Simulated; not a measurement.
Na₂Te:
```xyz
3
Lattice="0.0000 3.6393 3.6393 3.6393 0.0000 3.6393 3.6393 3.6393 0.0000" Properties=species:S:1:pos:R:3 pbc="T T T"
Na     1.8197     1.8197     1.8197
Na     5.4590     5.4590     5.4590
Te     0.0000     0.0000     0.0000
```

Relaxed with r²SCAN. Special points in fractions of this cell's reciprocal vectors: Γ (0.000, 0.000, 0.000); X (0.500, 0.000, 0.500); U (0.625, 0.250, 0.625); K (0.375, 0.375, 0.750); L (0.500, 0.500, 0.500); W (0.500, 0.250, 0.750).

Task: List the band energies nearest the valence-band maximum at these points for the unnamed program at the r²SCAN with spin–orbit coupling level (PAW).

Result: In eV from the valence-band maximum; about four levels below and three above (degenerate sets whole), none deeper than 8.9 eV; points with the same levels are listed once.

```json
[
 {"k": "Γ", "below": "0.00 0.00 0.00 0.00", "above": "2.44 2.44 6.08 6.08 6.08 6.08"},
 {"k": "X", "below": "-0.98 -0.98 -0.64 -0.64", "above": "3.15 3.15 4.54 4.54"},
 {"k": "U", "below": "-1.28 -1.28 -0.64 -0.64", "above": "3.78 3.78 5.37 5.37"},
 {"k": "L", "below": "-0.63 -0.63 -0.20 -0.20", "above": "3.91 3.91 5.72 5.72"},
 {"k": "W", "below": "-1.26 -1.26 -0.88 -0.88", "above": "4.22 4.22 6.07 6.07"}
]
```

Space group Fm-3m (anti-fluorite). The workflow started from a Materials Project entry (that database holds measured and hypothetical structures alike); the Crystallography Open Database files this formula in space group No. 225, but the cells were not matched. Its standing as an ambient phase is unchecked. The cell was relaxed with r²SCAN under the symmetry of its start; whether a distortion lowers the energy is not shown.

Potentials: the later of the program's two PAW sets.
